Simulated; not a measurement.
## GdB in the rocksalt structure

Method: PBE+U (U_eff = 6 eV on Gd 4f), scalar-relativistic; collinear spin; PAW, 420 eV, Γ-centred 10×10×10 mesh, 0.05 eV Gaussian smearing; PAW files: the program's generated set soft_2.

```yaml
crystal:
  lattice:
    - [0.00000, 2.71004, 2.71004]
    - [2.71004, 0.00000, 2.71004]
    - [2.71004, 2.71004, 0.00000]
  atoms:
    - { symbol: Gd, position: [0.50000, 0.50000, 0.50000] }
    - { symbol: B, position: [0.00000, 0.00000, 0.00000] }
```

The cell came from substitution into a structure type; whether the compound takes it is for experiment to say.

Magnetic state: ferromagnetic, site spin moments Gd 7.14; B 0.37 μB.

The cell above was scaled in volume, its shape and atoms being fixed by the lattice's symmetry. Energies are counted from the cell above.

Cell and atoms are those of this level's equilibrium.

```json
{"V (Å³/atom)": "18.81", "ΔE (meV/atom)": "14.0", "P (GPa)": "4.1", "largest moment (μB)": "7.16"}
{"V (Å³/atom)": "19.11", "ΔE (meV/atom)": "?", "P (GPa)": "?", "largest moment (μB)": "?"}
{"V (Å³/atom)": "19.51", "ΔE (meV/atom)": "1.9", "P (GPa)": "1.5", "largest moment (μB)": "7.14"}
{"V (Å³/atom)": "19.90", "ΔE (meV/atom)": "0.0", "P (GPa)": "0.0", "largest moment (μB)": "7.14"}
{"V (Å³/atom)": "20.30", "ΔE (meV/atom)": "1.6", "P (GPa)": "-1.4", "largest moment (μB)": "7.15"}
{"V (Å³/atom)": "20.70", "ΔE (meV/atom)": "6.6", "P (GPa)": "-2.7", "largest moment (μB)": "7.15"}
{"V (Å³/atom)": "21.30", "ΔE (meV/atom)": "20.2", "P (GPa)": "-4.6", "largest moment (μB)": "7.16"}
{"V (Å³/atom)": "21.89", "ΔE (meV/atom)": "40.5", "P (GPa)": "-6.2", "largest moment (μB)": "7.17"}
```

Q: Fill in the withheld row.

A: ΔE (meV/atom): 7.7, P (GPa): 2.9, largest moment (μB): 7.16.

Q: Can a bulk modulus be trusted from these points?

A: No. The energies are smooth (scatter 0.09 meV/atom), but the fit's B0′ of 0.6 is out of the usual range: the curve is too flat or too lopsided over this range, or mesh noise enters, and a third-order form can't fix it.

For elements this heavy, spin–orbit coupling would shift levels and gaps; it isn't included here. The run wasn't fully tested for a lower electronic state. Site moments are of spin, integrated over atomic spheres.

Cost: 8 of the runs behind this (inputs of 2 atoms) took 3.9 to 11 s of wall time each (median 4.1 s), on 2 threads of Arm Neoverse V2. Launch command: `dft run input.yaml --threads 2 --pin off --max-ram 2662MiB --backend cpu --events-out ev --progress --plain --runs-dir out`. The hosts were shared, so the times are rough. The program was a development build.
